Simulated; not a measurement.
Values for one crystal, relaxed and computed with PBEsol (plane waves, PAW); other levels are named.

```yaml
volume_per_atom: 11.42 Å³
electronic_character: metallic (no gap)
Bulk modulus (Birch–Murnaghan fit): 175 GPa
Pressure derivative B′: 3.7
hill_bulk_and_shear_moduli: 178 and 59.7 GPa
Young's modulus: 161 GPa
mechanical_stability: stable (all eigenvalues of C positive)
```

Pick the material that matches.
A. AlCrB, Cmcm (Al on 4c, B on 4c, Cr on 4c)
B. ZrB2, P6_3/mmc (Zr on 2c, B on 4f)
C. NbAlB, Cmcm (Al on 4c, B on 4c, Nb on 4c)
D. LaB2, MoSi2 or CaC2 type

B, ZrB2, P6_3/mmc (Zr on 2c, B on 4f)

The start of the workflow was typed in or built on a structure type; neither database checked (COD, Materials Project) lists it. It is not the phase usual at ambient conditions (space group No. 191). Symmetry was held in the PBEsol relaxation; its stability against distortions is not shown here. No spin polarisation was allowed. As this level gives no gap, shear constants depend on the k-mesh and smearing (Fermi–Dirac, 0.1 eV here). On the denser mesh and wider smearing of the elastic run this cell carries a stress of 0.4 GPa. Spin–orbit coupling is left out wherever it is not named.

Potentials: the earlier of the program's two PAW sets. The files were generated under PBE; for other functionals the program regenerates the frozen cores, and for LDA and PBEsol the local potential too.
